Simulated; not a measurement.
SnTe (rock salt)

```yaml
crystal:
  lattice:
    - [0.00000, 3.20463, 3.20463]
    - [3.20463, 0.00000, 3.20463]
    - [3.20463, 3.20463, 0.00000]
  atoms:
    - { symbol: Te, position: [0.00000, 0.00000, 0.00000] }
    - { symbol: Sn, position: [0.50000, 0.50000, 0.50000] }
```

Scan: atom 1 (Te, nearest neighbour Sn at 3.205 Å; its periodic images, 4.5 Å or more away, move with it) is displaced along Cartesian z, direction (0.000, 0.000, 1.000) in Cartesian axes, by s. The other atoms stay.

Level of theory: PBE (plane waves to 420 eV, PAW, scalar-relativistic). k mesh 10×10×10 (Γ-centred), Fermi-Dirac smearing 0.05 eV. Energies are smeared free energies. SnTe was relaxed with its symmetry unable to fall. Spin-orbit coupling is left out, though Te is heavy. The PAW data are the program's earlier set. ΔE is measured from the undisplaced structure.

| s (Å) | ΔE (meV/cell) |
|---|---|
| -0.640 | 495.3 |
| -0.512 | withheld |
| -0.384 | 67.4 |
| -0.256 | 10.9 |
| -0.128 | -0.8 |
| 0.000 | 0.0 |
| 0.128 | -0.8 |
| 0.256 | 10.9 |
| 0.384 | 67.4 |
| 0.512 | withheld |
| 0.640 | 495.3 |

Question: Fit an even polynomial form (powers 2, 4, 6) to the given rows and predict ΔE at s = 0.512.

Answer: Least squares on the 9 given rows: ΔE = (-91.33)·s² + (4028)·s⁴ + (-2082)·s⁶, in meV/cell with s in Å; root-mean-square residual 0.20 meV/cell. At 0.512 the fit gives 215.4 meV/cell; the calculation gives 210.6 meV/cell, so the interpolation is off by 4.8 (+2.3 %). The quadratic term alone would give -23.9 meV/cell: it is negative, as the undisplaced cell is unstable along this move.

(For displaced atoms, the force is minus the slope of the energy, and its curvature is a force constant, which sets phonon frequencies.)
